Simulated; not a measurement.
Is this Rb3CuAu stable against decomposition?

The calculation used an electronic-structure code, DFT PBE, scalar-relativistic, plane waves, PAW. Settings: cutoff 420 eV, Γ-centred meshes spaced at most about 0.3 Å⁻¹, and about 0.25 Å⁻¹ or finer for metals (2π included), Gaussian smearing. No spin polarisation.

Energies over the elements count from the elements' standard structures at the same level, with no fitted energy shifts.

These are static total energies at zero pressure. These runs have no spin–orbit coupling, which can matter for Au.

The competitors are the elements and 8 reference phases of this chemical system (from databases or known types: Cu3Au, CuAu, CuAu3, CuAu4, Rb2Au3, Rb3Au7, RbAu, RbAu5), relaxed at the same level; other known phases may be missing.

The candidate was reached from: close-packed layers stacked ABACB.

```cif
data_structure
_symmetry_space_group_name_H-M 'P3m1'
_symmetry_Int_Tables_number 156
_cell_length_a 4.5416
_cell_length_b 4.5416
_cell_length_c 14.3588
_cell_angle_alpha 90.000
_cell_angle_beta 90.000
_cell_angle_gamma 120.000
_cell_volume 256.49
loop_
_atom_site_label
_atom_site_type_symbol
_atom_site_symmetry_multiplicity
_atom_site_Wyckoff_symbol
_atom_site_fract_x
_atom_site_fract_y
_atom_site_fract_z
_atom_site_occupancy
Rb1 Rb 1 b 0.33333 0.66667 0.12545 1
Rb2 Rb 1 a 0.00000 0.00000 0.43195 1
Rb3 Rb 1 c 0.66667 0.33333 0.74763 1
Cu1 Cu 1 a 0.00000 0.00000 0.91581 1
Au1 Au 1 b 0.33333 0.66667 0.90357 1
```

Q: Into what would it decompose?

A: Its formation energy is 0.071 eV/atom. The lowest competing mixture at this composition is this:

| phase | space group | source | share of atoms | ΔE_f (eV/atom) |
| --- | --- | --- | --- | --- |
| Rb | - | element | 0.4000 | -0.0019 |
| Cu | - | element | 0.2000 | -0.0004 |
| RbAu | Pm-3m (No. 221) | COD | 0.4000 | -0.272 |

The lowest database cells of Rb (-0.0019) and Cu (-0.0004) lie slightly below the reference, hence the non-zero entries.

The mixture lies at -0.110 eV/atom, and the candidate lies 181 meV/atom above it (180 meV/atom from unrounded values). The candidate matches no cell in the subsets of the Crystallography Open Database and the Materials Project at hand. It is metastable at best. Whether it is a true minimum wasn't tested by phonons.
